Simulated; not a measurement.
Polymorphs of Se, each relaxed with r²SCAN in a plane-wave PAW code:

A: P3_221
a = 4.506 Å, b = 4.506 Å, c = 4.991 Å, α = 90.00°, β = 90.00°, γ = 120.00°

| atom | site | symmetry | x | y | z |
|---|---|---|---|---|---|
| Se | 3b | .2. | 0.7829 | 0.7829 | 0.5000 |

B: diamond (Fd-3m)
a = 6.288 Å, b = 6.288 Å, c = 6.288 Å, α = 90.00°, β = 90.00°, γ = 90.00°

```json
[
 {"atom": "Se", "site": "8b", "symmetry": "-43m", "x": "0.5000", "y": "0.5000", "z": "0.5000"}
]
```

### Question
Put the candidates in order of energy per atom at 0 K, lowest first, for r²SCAN.

### Answer
A (+0 meV/atom), B (+671 meV/atom)

### Question
Give each one's gap.

### Answer
A 1.33 eV; B no gap.

Typed or built starts, not in the databases checked: B. A is grey (trigonal) selenium, the usual ambient phase; B is not. Weakly bound layers, chains or molecules computed without a dispersion correction, so cells and soft constants are ill determined: A. All cells were relaxed under the symmetry of their starts (and spin orders); stability against distortions was not tested throughout. Scalar-relativistic: spin–orbit coupling is off unless named, which matters more the heavier the elements.

Energies hold the estimated change up to a 700 eV cutoff; steps of a few meV lie near the error of the meshes.

Potentials: the later of the program's two PAW sets.
